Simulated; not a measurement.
A run. Input:

Input:
```yaml
crystal:
  lattice:
    - [0.0, 2.7525583642, 2.7525583642]
    - [2.7525583642, 0.0, 2.7525583642]
    - [2.7525583642, 2.7525583642, 0.0]
  atoms:
    - { symbol: Ga, position: [0.0, 0.0, 0.0] }
    - { symbol: P, position: [0.25, 0.25, 0.25] }
kpoints:
  mp_grid: { grid: [9, 9, 9] }
basis: { xc_grid: 2 }
hamiltonian:
  xc: pbe
  pseudopotentials: { kind: paw }
scf:
  occupations: { method: gaussian, width: 0.01 }
relax:
  f_tol: 0.01
  max_steps: 60
  cell: { stress_tol: 0.008 }
output: { eigenvalues: true }
```

Output (shortened):

```
Pseudopotential: Ga, paw, valence charge 13
Pseudopotential: P, paw, valence charge 5
Functional definition: PBE
Crystal: 2 atoms, lattice volume = 41.710 Å³
Basis set: ecut = 420 eV, 869 PW (Γ), exchange–correlation on 54×54×54 points (8 copies of the dense FFT grid, shifted against one another)
Bands: 13, of which v1, the nominal top of the filled ones, is band 9 counted from 1 (8 counted from 0)
Symmetry: 24 space group operations
Space group: F-43m (ITA 216), of the structure as read, at distance tolerance 3.5e-5 Å
k-points: 35 of 729 (time reversal used)
SCF iter   1: F=—  HF=-4539.559779 eV  |F-HF|=—  |Δ(HF+E_count)|=         —  Δρ=1.59e-3  dr2=1.50e-3  ethr=1.77e-3  ⟨swp⟩=6.5  Hψ=3101  notcnv=0
preconditioner: auto → none
SCF iter   2: F=—  HF=-4539.558930 eV  |F-HF|=—  |Δ(HF+E_count)|=   8.49e-4  Δρ=1.19e-3  dr2=4.29e-4  ethr=8.34e-6  ⟨swp⟩=2.9  Hψ=1313  notcnv=0
SCF iter   3: F=—  HF=-4539.558767 eV  |F-HF|=—  |Δ(HF+E_count)|=   1.63e-4  Δρ=3.57e-4  dr2=5.06e-5  ethr=2.38e-6  ⟨swp⟩=2.0  Hψ=910  notcnv=0
SCF iter   4: F=—  HF=-4539.558818 eV  |F-HF|=—  |Δ(HF+E_count)|=   5.14e-5  Δρ=1.05e-4  dr2=3.73e-6  ethr=2.81e-7  ⟨swp⟩=2.8  Hψ=856  notcnv=0
SCF iter   5: F=—  HF=-4539.558822 eV  |F-HF|=—  |Δ(HF+E_count)|=   4.11e-6  Δρ=2.82e-5  dr2=3.22e-7  ethr=2.07e-8  ⟨swp⟩=2.0  Hψ=765  notcnv=0
SCF iter   6: F=-4539.558823 eV  HF=-4539.558823 eV  |F-HF|=1.60e-8  |Δ(HF+E_count)|=   3.73e-7  Δρ=9.85e-6  dr2=2.37e-8  ethr=5.56e-10  ⟨swp⟩=7.0  Hψ=2417  notcnv=0
SCF 1 converged in 6 iterations: F = -4539.558823 eV  dr2 = 2.37e-8
relax step   1: F+E_penalty+E_count = -4539.55882289 eV  Δ(F+E_penalty+E_count) = +0.000e0 eV  max|allowed force component| = 1.850e-16 eV/Å  Δτ_max = 0.0000 Å  P = +0.042 GPa  Ω = 41.710 Å³  (6 SCF iters, dr2 threshold 1.00e-7 eV, accepted)
Crystal: 2 atoms, lattice volume = 41.726 Å³
iter 1 solved again at ethr=1.19e-9 eV; its pass at ethr=3.10e-3 eV (dr2=2.15e-7 eV) is discarded
SCF iter   1: F=—  HF=-4539.558822 eV  |F-HF|=—  |Δ(HF+E_count)|=         —  Δρ=2.09e-5  dr2=2.28e-7  ethr=1.19e-9  ⟨swp⟩=2.2  Hψ=3128  notcnv=0
preconditioner: auto → none
SCF iter   2: F=—  HF=-4539.558822 eV  |F-HF|=—  |Δ(HF+E_count)|=   1.60e-7  Δρ=8.66e-6  dr2=3.59e-8  ethr=1.19e-9  ⟨swp⟩=3.0  Hψ=770  notcnv=0
SCF iter   3: F=—  HF=-4539.558822 eV  |F-HF|=—  |Δ(HF+E_count)|=   2.38e-8  Δρ=4.60e-6  dr2=7.98e-9  ethr=2.00e-10  ⟨swp⟩=2.0  Hψ=765  notcnv=0
SCF iter   4: F=-4539.558822 eV  HF=-4539.558822 eV  |F-HF|=1.79e-10  |Δ(HF+E_count)|=   5.77e-9  Δρ=8.45e-7  dr2=1.94e-10  ethr=2.41e-11  ⟨swp⟩=5.9  Hψ=2117  notcnv=0
SCF 2 converged in 4 iterations: F = -4539.558822 eV  dr2 = 1.94e-10
relax step   2: F+E_penalty+E_count = -4539.55882180 eV  Δ(F+E_penalty+E_count) = +1.090e-6 eV  max|allowed force component| = 8.789e-17 eV/Å  Δτ_max = 0.0000 Å  P = +0.013 GPa  Ω = 41.726 Å³  energy of the carried Pulay correction = -3.805e-6 eV  (4 SCF …
Crystal: 2 atoms, lattice volume = 41.733 Å³
iter 1 solved again at ethr=2.14e-10 eV; its pass at ethr=3.10e-3 eV (dr2=3.85e-8 eV) is discarded
SCF iter   1: F=—  HF=-4539.558821 eV  |F-HF|=—  |Δ(HF+E_count)|=         —  Δρ=8.04e-6  dr2=4.07e-8  ethr=2.14e-10  ⟨swp⟩=2.3  Hψ=3139  notcnv=0
preconditioner: auto → none
SCF iter   2: F=—  HF=-4539.558820 eV  |F-HF|=—  |Δ(HF+E_count)|=   1.97e-7  Δρ=3.35e-6  dr2=4.88e-9  ethr=2.14e-10  ⟨swp⟩=2.0  Hψ=579  notcnv=0
SCF iter   3: F=—  HF=-4539.558820 eV  |F-HF|=—  |Δ(HF+E_count)|=   1.39e-9  Δρ=1.22e-6  dr2=6.46e-10  ethr=2.71e-11  ⟨swp⟩=2.9  Hψ=777  notcnv=0
SCF iter   4: F=-4539.558820 eV  HF=-4539.558820 eV  |F-HF|=5.46e-11  |Δ(HF+E_count)|=  2.63e-10  Δρ=3.72e-7  dr2=4.03e-11  ethr=2.22e-12  ⟨swp⟩=5.7  Hψ=2002  notcnv=0
SCF 3 converged in 4 iterations: F = -4539.558820 eV  dr2 = 4.03e-11
relax step   3: F+E_penalty+E_count = -4539.55882041 eV  Δ(F+E_penalty+E_count) = +1.387e-6 eV  max|allowed force component| = 7.286e-17 eV/Å  Δτ_max = 0.0000 Å  P =  0.000 GPa  Ω = 41.733 Å³  energy of the carried Pulay correction = -5.465e-6 eV  (4 SCF …
Crystal: 2 atoms, lattice volume = 41.733 Å³
iter 1 solved again at ethr=1.17e-6 eV; its pass at ethr=3.10e-3 eV (dr2=2.10e-4 eV) is discarded
SCF iter   1: F=—  HF=-4539.558822 eV  |F-HF|=—  |Δ(HF+E_count)|=         —  Δρ=1.38e-6  dr2=3.36e-10  ethr=1.17e-6  ⟨swp⟩=3.0  Hψ=4177  notcnv=0
preconditioner: auto → none
SCF iter   2: F=—  HF=-4539.558825 eV  |F-HF|=—  |Δ(HF+E_count)|=   3.22e-6  Δρ=1.64e-6  dr2=6.20e-10  ethr=1.87e-12  ⟨swp⟩=4.3  Hψ=1267  notcnv=0
SCF iter   3: F=—  HF=-4539.558825 eV  |F-HF|=—  |Δ(HF+E_count)|=  3.00e-10  Δρ=7.92e-7  dr2=1.12e-10  ethr=1.87e-12  ⟨swp⟩=2.0  Hψ=704  notcnv=0
SCF iter   4: F=—  HF=-4539.558825 eV  |F-HF|=—  |Δ(HF+E_count)|=  3.37e-11  Δρ=3.56e-7  dr2=2.48e-11  ethr=6.24e-13 (applied; sched 1.00e-12)  ⟨swp⟩=2.0  Hψ=791  notcnv=0
SCF iter   5: F=—  HF=-4539.558825 eV  |F-HF|=—  |Δ(HF+E_count)|=  9.09e-12  Δρ=2.56e-7  dr2=1.22e-11  ethr=1.38e-13 (applied; sched 1.00e-12)  ⟨swp⟩=2.8  Hψ=850  notcnv=0
SCF iter   6: F=—  HF=-4539.558825 eV  |F-HF|=—  |Δ(HF+E_count)|=  4.55e-12  Δρ=1.24e-7  dr2=2.55e-12  ethr=6.76e-14 (applied; sched 1.00e-12)  ⟨swp⟩=2.0  Hψ=683  notcnv=0
SCF iter   7: F=-4539.558825 eV  HF=-4539.558825 eV  |F-HF|=9.09e-13  |Δ(HF+E_count)|=  1.82e-12  Δρ=2.39e-8  dr2=9.34e-14  ethr=1.00e-12  ⟨swp⟩=3.9  Hψ=2091  notcnv=0
SCF 4 converged in 7 iterations: F = -4539.558825 eV  dr2 = 9.34e-14
relax step   4: F+E_penalty+E_count = -4539.55882481 eV  Δ(F+E_penalty+E_count) = -4.400e-6 eV  max|allowed force component| = 6.129e-17 eV/Å  Δτ_max = 0.0000 Å  P = +0.000 GPa  Ω = 41.733 Å³  stress off target by 5.30e-5 GPa  SCF on the basis re-selected at …
basis re-selected at this cell: Δ(F+E_penalty+E_count) = -4.400e-6 eV, ΔP = +0.000 GPa vs the last step
the relaxation is at rest under the 24 symmetry operations that the run kept from its start: a minimum is not shown …
SCF converged after 7 iterations
Stability not checked: this state was not tested for a lower state beside it, because too few of the mixer's solves of this state at the end of the SCF gave a …
Free energy (F): -4539.558825 eV
Harris-Foulkes:  -4539.558825 eV  (|F-HF|=9.09e-13)
Internal energy: -4539.558825 eV  (E = F + TS)
E sigma→0 (E₀):  -4539.558825 eV
Fermi energy:    7.495136 eV
--- Per-component energies (eV) ---
  E_band       = -63.782187
  E_kinetic    = 185.367266
  E_local      = -2220.798770  (includes V_loc(G=0)·N_el)
  E_nonlocal   = 458.823259
  E_hartree    = 1025.289051
  E_xc         = -130.304143
  E_vxc        = -118.400366  (∫ρ·V_xc dr)
  E_paw        = -2558.549615  (= ΣΔE_a)
  E_vpaw       = -419.351608  (= ΣTr[D̂ρ^β])
  E_aug_tail   = -0.000085  (compensation charges beyond the density's cutoff)
  E_ewald      = -1299.385787
  E_smearing   =  0.000000  (= −TS)
  E_closure    =  0.000000  (closes the sum)
  Σ components = -4539.558825   (vs F -4539.558825, Δ=0.00e0)
  [band-id]    e_kinetic+e_local+e_nonlocal+2·e_hartree+e_vxc+e_vpaw+e_augmentation_tail = -63.782203   (vs E_band -63.782187, Δ=-1.61e-5)
--- Forces (eV/Å), atoms counted from 1 ---
  atom   1  Ga     0.00000000     0.00000000     0.00000000
  atom   2  P      0.00000000     0.00000000     0.00000000
  max |Σ_I F_I| component: 8.10e-17 eV/Å
--- Stress (GPa, compression-positive) ---
        0.000053       0.000000       0.000000
        0.000000       0.000053       0.000000
        0.000000       0.000000       0.000053
  P = ⅓ Tr σ = 0.0001 GPa (0.001 kbar)
--- Band table (eV; the first three rows and the last of 35) ---
  k-point 0: bands = ["-7.7767", "-7.7767", "-7.7767", "-7.6861", "-7.6861", "-5.5610", "6.7059", "6.7059", "6.7059", "8.2843", "10.5985", "10.5985", "10.5985"]
  k-point 1: bands = ["-7.7863", "-7.7733", "-7.7733", "-7.6861", "-7.6861", "-5.4070", "5.3244", "6.5284", "6.5284", "8.9543", "10.8726", "10.8726", "10.9731"]
  k-point 2: bands = ["-7.8090", "-7.7654", "-7.7654", "-7.6854", "-7.6854", "-4.9649", "3.3671", "6.1633", "6.1633", "8.8452", "11.3515", "11.3515", "12.4591"]
  k-point 34: bands = ["-7.8650", "-7.7420", "-7.7237", "-7.6995", "-7.6777", "-2.7577", "0.3703", "3.1473", "3.7645", "11.0168", "11.3757", "12.2972", "13.9467"]
--- Relaxed structure (3 steps of the walk, 3 accepted, 1 SCFs on fresh bases) ---
  F+E_penalty+E_count = -4539.55882481 eV   max|allowed force component| = 6.129e-17 eV/Å   (the final SCF, on the basis selected at the relaxed cell)
  cell:  # Å, volume = 41.7327 Å³
    - [0.0, 2.7530589220155943, 2.7530589220155943]
    - [2.7530589220155943, 0.0, 2.7530589220155943]
    - [2.7530589220155943, 2.7530589220155943, 0.0]
  atoms:
    - { symbol: Ga, position: [0.0, 0.0, 0.0] }
    - { symbol: P, position: [0.24999999999999997, 0.24999999999999997, 0.24999999999999997] }
```

Cost: about 7 core-seconds (a rough figure) on shared cores.

Symmetry was held in the PBE relaxation. Scalar-relativistic: spin–orbit coupling is off unless named, which matters more the heavier the elements.

Potentials: the later of the program's two PAW sets.

The program is a plane-wave DFT code.
